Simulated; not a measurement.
Relaxed-ion elastic tensor of TiC2 in space group P-3m1 (No. 164; Ti on 1a, C on 2d) in GPa (Voigt order), DFT-PBEsol with PAW potentials; density 4.95 g/cm³, 8.04 Å³ per atom.

```
 714   186   113   8.9   0.0   0.0
 186   714   113  -8.9   0.0   0.0
 113   113   308   0.0   0.0   0.0
 8.9  -8.9   0.0  29.3   0.0   0.0
 0.0   0.0   0.0   0.0  29.3   8.9
 0.0   0.0   0.0   0.0   8.9   264
```

Is the crystal mechanically stable?

Yes: the smallest eigenvalue of C is 28.9 GPa.

Work out the Voigt, Reuss and Hill averages.

K_V = 284, K_R = 236, K_H = 260; G_V = 153, G_R = 59.9, G_H = 106 GPa.

Give Young's modulus, Poisson's ratio, Pugh's ratio and the universal anisotropy index.

E = 9KG/(3K + G) = 281 GPa; ν = 0.32; K/G = 2.45 (ductile by the Pugh limit of 1.75); A_U = 5G_V/G_R + K_V/K_R − 6 = 7.96.

Estimate the sound speeds and the Debye temperature.

v_l = √((K + 4G/3)/ρ) = 9010 m/s, v_t = √(G/ρ) = 4640 m/s, mean 5190 m/s; Θ = (h/k)(3n/4πV)^(1/3) v_m = 772 K.

Solve the Christoffel equation for the three sound speeds along x, y, z.

Eigenvalues of C_ijkl n_j n_l equal ρv². In km/s, slowest first: x 2.42, 7.31, 12.01; y 2.43, 7.31, 12.01; z 2.43, 2.43, 7.88.

How much does each axis shrink under pressure?

Linear compressibilities β_i = Σ_j S_ij (j = 1 to 3): x 0.77, y 0.77, z 2.7 per TPa.

The start of the workflow was typed in or built on a structure type; neither database checked (COD, Materials Project) lists it. Whether it is the stable phase at ambient conditions was not checked. The PBEsol relaxation kept the symmetry of its start; whether a distortion lowers the energy is not shown. The run is not spin-polarised. Its formation energy is positive at this level, so the cell may be metastable or incomplete. As this level gives no gap, shear constants depend on the k-mesh and smearing (Fermi–Dirac, 0.1 eV here).

Potentials: the earlier of the program's two PAW sets. The files were generated under PBE; for other functionals the program regenerates the frozen cores, and for LDA and PBEsol the local potential too.
